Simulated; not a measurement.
**Two-dimensional As, first-principles data**

As:
```xyz
4
Lattice="6.3100 0.0000 0.0000 0.0000 6.3100 0.0000 0.0000 0.0000 30.0000" Properties=species:S:1:pos:R:3 pbc="T T F"
As     4.3834     3.1550    15.8650
As     1.9267     3.1550    15.8650
As     3.1550     4.3834    14.1350
As     3.1550     1.9267    14.1350
```
Hypothetical free-standing layer of separate As₄ tetrahedra, not a covalently bonded sheet such as arsenene, in the xy plane with vacuum along z and no interaction between images.

Method: PBE without a dispersion correction (plane waves, PAW), so the spacing between the molecules, and with it the lattice constant, is uncertain. Lattice and atoms are relaxed at this level; other levels are named.

**Structure**

```json
{
  "In-plane lattice": "a = 6.310 Å",
  "distance_between_the_outermost_nuclei": "1.73 Å"
}
```

**Electronic structure**

```json
{
  "band_gap": "3.07 eV (indirect)",
  "valence_band_maximum": "at M",
  "conduction_band_minimum": "at X = (0, 1/2), on the y axis, and at its symmetry equivalent on the x axis",
  "Ionisation potential (Kohn–Sham)": "5.73 eV",
  "Electron affinity (Kohn–Sham)": "2.66 eV",
  "Electron effective mass, in the valley at X = (0, 1/2)": "4.1 along x, 0.18 along y (mₑ)",
  "Hole effective mass, in the valley at M": "1.1 mₑ",
  "Gap with spin–orbit coupling": "3.06 eV"
}
```

Space group P-4m2. The layer was typed in or built on a layer type; whether it exists free-standing was not checked. The PBE relaxation kept the symmetry of its start; whether a distortion lowers the energy is not shown. Scalar-relativistic: spin–orbit coupling is off unless named, which matters more the heavier the elements.

Potentials: the later of the program's two PAW sets.
